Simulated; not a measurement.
Computed map of one atom of the cell: HgS (zinc blende)

HgS (zinc blende)

```xyz
2
Lattice="0.0000 2.9379 2.9379 2.9379 0.0000 2.9379 2.9379 2.9379 0.0000" Properties=species:S:1:pos:R:3 pbc="T T T"
Hg     0.0000     0.0000     0.0000
S      4.4069     4.4069     4.4069
```

Two-dimensional scan of atom 1 (Hg, nearest neighbour S at 2.544 Å; its periodic images, 4.2 Å or more away, move with it): u runs along (0.707, 0.707, 0.000), v along (0.000, 0.000, 1.000) (Cartesian). Cell and other atoms are fixed.

Computed with PBEsol (plane waves to 420 eV, PAW, scalar-relativistic). k mesh 8×8×8 (Γ-centred), Fermi-Dirac smearing 0.05 eV. E stands for the smeared free energy. Points where atoms come too close for the PAW data are left out (x in tables, blank in figures). With partly filled bands, energies and forces of such displacements shift with the k mesh and the smearing. Fu and Fv are the components of the force on the atom. At this level the bands of HgS touch or barely overlap. HgS was relaxed with its symmetry unable to fall. Spin-orbit coupling is left out, though Hg is heavy. ΔE is measured from the undisplaced structure. Axes are in Å.

ΔE (eV/cell), with u across and v down:

```csv
v \ u,-0.640,-0.320,0.000,0.320,0.640
-0.640,x,1.999,0.539,1.999,x
-0.320,3.505,0.780,0.142,0.780,3.505
0.000,1.058,0.182,0.000,0.182,1.058
0.320,0.310,0.162,0.142,0.162,0.310
0.640,0.368,0.481,0.539,0.481,0.368
```

Fv (eV/Å), with u across and v down:

```
v \ u   -0.640  -0.320  0.000  0.320  0.640
------  ------  ------  -----  -----  -----
-0.640       x    4.72   1.67   4.72      x
-0.320   11.22    2.87   0.85   2.87  11.22
0.000     4.50    0.88   0.00   0.88   4.50
0.320     0.65   -0.59  -0.85  -0.59   0.65
0.640    -0.69   -1.37  -1.67  -1.37  -0.69
```

Key numbers:

| Property | Value |
|---|---|
| Lowest place on the grid | u = 0.000 Å, v = 0.000 Å (0 meV/cell) |

(For displaced atoms, the force is minus the slope of the energy, and its curvature is a force constant, which sets phonon frequencies.)
